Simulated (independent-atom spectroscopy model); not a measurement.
## X-ray reflectivity of SnO₂ / W / In₂O₃ / TiO₂ / SiC

Model calculation of the specular X-ray reflectivity by Parratt recursion with Névot-Croce roughness and Henke factors; no beam divergence or background; θ is the grazing angle of incidence, not 2θ. Photon energy 6930.3 eV; layers from the top.

```csv
layer,density (g/cm³),thickness (nm),roughness of its top (nm)
SnO₂,6.57,1.65,0.55
W,17.06,50.9,0.55
In₂O₃,7.05,17.2,0.1
TiO₂,3.85,25.2,0.32
SiC,3.21,substrate,0.36
```

| θ (°) | log₁₀ R |
| --- | --- |
| 0.06 | -0.01 |
| 0.07 | -0.01 |
| 0.08 | -0.01 |
| 0.09 | -0.02 |
| 0.1 | -0.02 |
| 0.11 | -0.02 |
| 0.12 | -0.02 |
| 0.13 | -0.02 |
| 0.14 | -0.02 |
| 0.15 | -0.03 |
| 0.16 | -0.03 |
| 0.17 | -0.03 |
| 0.18 | -0.03 |
| 0.19 | -0.03 |
| 0.2 | -0.04 |
| 0.21 | -0.04 |
| 0.22 | -0.04 |
| 0.23 | -0.04 |
| 0.24 | -0.04 |
| 0.25 | -0.05 |
| 0.26 | -0.05 |
| 0.27 | -0.05 |
| 0.28 | -0.05 |
| 0.29 | -0.06 |
| 0.3 | -0.06 |
| 0.31 | -0.06 |
| 0.32 | -0.06 |
| 0.33 | -0.07 |
| 0.34 | -0.07 |
| 0.35 | -0.07 |
| 0.36 | -0.07 |
| 0.37 | -0.08 |
| 0.38 | -0.08 |
| 0.39 | -0.09 |
| 0.4 | -0.09 |
| 0.41 | -0.09 |
| 0.42 | -0.10 |
| 0.43 | -0.10 |
| 0.44 | -0.11 |
| 0.45 | -0.11 |

Away from its ends the grid shows no minima deeper than 0.02 in log₁₀ R, and log₁₀ R is -0.1 at 0.45°.
